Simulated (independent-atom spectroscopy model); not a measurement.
**X-ray reflectivity of Hf / AlAs / Si**

Simulated: specular X-ray reflectivity by Parratt recursion with Névot-Croce roughness and Henke factors; no beam divergence or background; θ is the grazing angle of incidence, not 2θ. Photon energy 8047.8 eV; layers from the top.

```
layer  density (g/cm³)  thickness (nm)  roughness of its top (nm)
   Hf            12.87            1.79                       0.54
 AlAs             3.62            4.81                       0.34
   Si             2.33       substrate                       0.76
```

| θ (°) | log₁₀ R |
| --- | --- |
| 0.1 | -0.02 |
| 0.15 | -0.03 |
| 0.2 | -0.06 |
| 0.25 | -0.33 |
| 0.3 | -0.57 |
| 0.35 | -0.77 |
| 0.4 | -0.97 |
| 0.45 | -1.16 |
| 0.5 | -1.34 |
| 0.55 | -1.49 |
| 0.6 | -1.62 |
| 0.65 | -1.73 |
| 0.7 | -1.82 |
| 0.75 | -1.90 |
| 0.8 | -1.97 |
| 0.85 | -2.04 |
| 0.9 | -2.12 |
| 0.95 | -2.20 |
| 1 | -2.28 |
| 1.05 | -2.38 |
| 1.1 | -2.47 |
| 1.15 | -2.57 |
| 1.2 | -2.67 |
| 1.25 | -2.78 |
| 1.3 | -2.88 |
| 1.35 | -2.98 |
| 1.4 | -3.07 |
| 1.45 | -3.17 |
| 1.5 | -3.26 |
| 1.55 | -3.36 |
| 1.6 | -3.45 |
| 1.65 | -3.56 |
| 1.7 | -3.66 |
| 1.75 | -3.78 |
| 1.8 | -3.90 |
| 1.85 | -4.03 |
| 1.9 | -4.16 |
| 1.95 | -4.30 |
| 2 | -4.45 |
| 2.05 | -4.60 |
| 2.1 | -4.76 |
| 2.15 | -4.92 |
| 2.2 | -5.08 |
| 2.25 | -5.24 |
| 2.3 | -5.39 |
| 2.35 | -5.53 |
| 2.4 | -5.64 |
| 2.45 | -5.72 |
| 2.5 | -5.77 |
| 2.55 | -5.78 |
| 2.6 | -5.78 |
| 2.65 | -5.77 |
| 2.7 | -5.76 |
| 2.75 | -5.75 |
| 2.8 | -5.75 |
| 2.85 | -5.76 |
| 2.9 | -5.77 |
| 2.95 | -5.78 |
| 3 | -5.80 |
| 3.05 | -5.83 |

The reflectivity stays below one half from 0.25° on. Away from its ends the grid shows 1 minimum deeper than 0.02 in log₁₀ R, and log₁₀ R is -5.8 at 3.05°.
